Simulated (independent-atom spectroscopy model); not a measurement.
**Electron backscattering and penetration of Ba₂FeWO₆**

Material: Ba₂FeWO₆, density 7.574 g/cm³ (from a cell in the Crystallography Open Database). Monte Carlo simulation with 6000 electron tracks, free-atom Dirac elastic cross sections and the Joy-Luo stopping power; no straggling, secondaries or channelling.

Input settings:

```yaml
task: "sem"
elements: ["Ba", "Fe", "W", "O"]
counts: [2, 1, 1, 6]
density: 7.574   # g/cm^3
beam_energy: [7, 15, 50]   # keV
tilt: 0   # deg
```

Beam tilt 0° from the normal.

```
beam (keV)  backscatter coefficient  mean exit energy / beam energy  depth holding 99 % of tracks (nm)  median deposition depth (nm)  radius holding 90 % of exits (nm)
         7                     0.36                            0.72                                240                            72                                120
        15                     0.37                            0.72                                790                           240                                410
        50                     0.39                            0.74                               5500                          1600                               3000
```

Run: 2.5 s of CPU time on 1 thread of Intel(R) Xeon(R) Processor @ 2.60GHz (shared host), peak memory 0.87 GiB.
